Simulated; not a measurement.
Relaxed AlGaAs₂ (space group R3m):

```xyz
4
Lattice="2.0040 1.1570 6.5446 -2.0040 1.1570 6.5446 0.0000 -2.3140 6.5446" Properties=species:S:1:pos:R:3 pbc="T T T"
Al     0.0000     0.0000    19.6291
Ga     0.0000     0.0000     9.8200
As     0.0000     0.0000     2.4539
As     0.0000     0.0000    12.2732
```

Two-dimensional scan of atom 3 (As, nearest neighbour Ga at 2.455 Å; its periodic images, 4.0 Å or more away, move with it): u runs along (1.000, 0.000, 0.000), v along (0.000, 1.000, 0.000) (Cartesian). Cell and other atoms are fixed.

These are PBEsol (plane waves to 420 eV, PAW, scalar-relativistic) values and carry that method's errors. k mesh 8×8×8 (Γ-centred), Fermi-Dirac smearing 0.05 eV. E stands for the smeared free energy. AlGaAs2 was relaxed with its symmetry unable to fall. This structure of AlGaAs2 comes from the Materials Project and wasn't matched to a measured cell, so whether it has been observed is unchecked. The zero of ΔE is the undisplaced structure. Axes are in Å.

```json
[
 {"ΔE (meV/cell)": "v = -0.370", "u = -0.370": "1708", "u = -0.247": "997", "u = -0.123": "(withheld)", "u = 0.000": "461", "u = 0.123": "(withheld)", "u = 0.247": "997", "u = 0.370": "1708"},
 {"ΔE (meV/cell)": "v = -0.247", "u = -0.370": "1258", "u = -0.247": "673", "u = -0.123": "337", "u = 0.000": "227", "u = 0.123": "337", "u = 0.247": "673", "u = 0.370": "1258"},
 {"ΔE (meV/cell)": "v = -0.123", "u = -0.370": "889", "u = -0.247": "422", "u = -0.123": "151", "u = 0.000": "63", "u = 0.123": "151", "u = 0.247": "422", "u = 0.370": "889"},
 {"ΔE (meV/cell)": "v = 0.000", "u = -0.370": "639", "u = -0.247": "(withheld)", "u = -0.123": "(withheld)", "u = 0.000": "0", "u = 0.123": "(withheld)", "u = 0.247": "(withheld)", "u = 0.370": "639"},
 {"ΔE (meV/cell)": "v = 0.123", "u = -0.370": "540", "u = -0.247": "(withheld)", "u = -0.123": "126", "u = 0.000": "75", "u = 0.123": "126", "u = 0.247": "(withheld)", "u = 0.370": "540"},
 {"ΔE (meV/cell)": "v = 0.247", "u = -0.370": "628", "u = -0.247": "460", "u = -0.123": "(withheld)", "u = 0.000": "331", "u = 0.123": "(withheld)", "u = 0.247": "460", "u = 0.370": "628"},
 {"ΔE (meV/cell)": "v = 0.370", "u = -0.370": "947", "u = -0.247": "874", "u = -0.123": "834", "u = 0.000": "822", "u = 0.123": "834", "u = 0.247": "874", "u = 0.370": "947"}
]
```

Complete the blanks.


- v = -0.370, u = -0.123: 592
- v = -0.370, u = 0.123: 592
- v = 0.000, u = -0.247: 279
- v = 0.000, u = -0.123: 69
- v = 0.000, u = 0.123: 69
- v = 0.000, u = 0.247: 279
- v = 0.123, u = -0.247: 279
- v = 0.123, u = 0.247: 279
- v = 0.247, u = -0.123: 363
- v = 0.247, u = 0.123: 363

(A displaced cell: forces are minus the slopes of the energy, force constants its curvatures, and phonons follow from these.)
